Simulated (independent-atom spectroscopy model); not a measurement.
ClF: neutron scattering length density

Material: ClF, density 2.431 g/cm³ (from a DFT-relaxed cell). Calculated from tabulated bound coherent scattering lengths (real part) and cross sections, with absorption scaled as 1/v; nuclear scattering only.

Wavelength 1.798 Å.

```
Scattering length density                                : 4.09 × 10⁻⁶ Å⁻²
Critical q                                               : 0.0143 Å⁻¹
Absorption coefficient                                   : 0.901 cm⁻¹
Incoherent coefficient                                   : 0.142 cm⁻¹
N × coherent cross section (no crystal structure)        : 0.418 cm⁻¹
1/e length, absorption and incoherent                    : 9.59 mm
X-ray scattering length density at Cu Kα (rₑNΣf₁, Henke) : 20.0 × 10⁻⁶ Å⁻²
```
